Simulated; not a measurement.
Problem. Name crystals whose computed values (LDA in a plane-wave PAW code) fall in these windows: G_Hill (GPa) 190 to 250; B₀ by P(V) fit (GPa) 190 to 240; Θ_D (K) 1000 to 1300.

Solution. 

```
crystal                           G_Hill (GPa)  B₀ by P(V) fit (GPa)  Θ_D (K)
--------------------------------  ------------  --------------------  -------
ScB2, P6/mmm (Sc on 1a, B on 2d)           213                   210     1140
SiC, 6H polytype                           193                   230     1160
```
Others may fit too.

6H is one of the common polytypes of SiC at ambient conditions. Standing as an ambient phase not checked: ScB2, P6/mmm (Sc on 1a, B on 2d). All cells were relaxed under the symmetry of their starts (and spin orders); stability against distortions was not tested throughout. Rows with no word on spin ran without spin polarisation.

Potentials: the later of the program's two PAW sets.
